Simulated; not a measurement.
# Cd$_{2}$C, a known structure type with other elements, at an estimated volume

```
Cd C
1.0
     0.00000    2.92342    2.92342
     2.92342    0.00000    2.92342
     2.92342    2.92342    0.00000
Cd C
2 1
Direct
  0.25000 0.25000 0.25000
  0.75000 0.75000 0.75000
  0.00000 0.00000 0.00000
```

Method: PBE, no spin polarisation; PAW, plane waves to 420 eV, 10×10×10 Γ-centred mesh, fermi-dirac occupations (width 0.1 eV), atoms fixed.

Forces: The forces vanish by the symmetry of the sites.
At the Fermi level: It is a metal, with about 0.31 states/eV a cell as the mean within 0.25 eV of the Fermi level, mostly C p (67 %) and Cd s (16 %).
Stress: The pressure is 1.8 GPa (compression positive), so with the atoms held at these fractions the cell would first expand.
Formation energy: 1.13 eV an atom against the elements' usual phases (free molecules for gases, crystals otherwise, with no correction for O₂ or N₂), so at this geometry it isn't bound against them. Relaxing would lower it.

Origin: a known structure type with other elements, at an estimated volume, so it need not be a known compound.

Cost: the run behind this (3 atoms in its input) took 13 s of wall time on one thread (processor not recorded). Launch command: `dft run input.yaml --threads 1 --pin off --max-ram 2560MiB --backend cpu --events-out ev --progress --plain --runs-dir out`. The program was a development build.
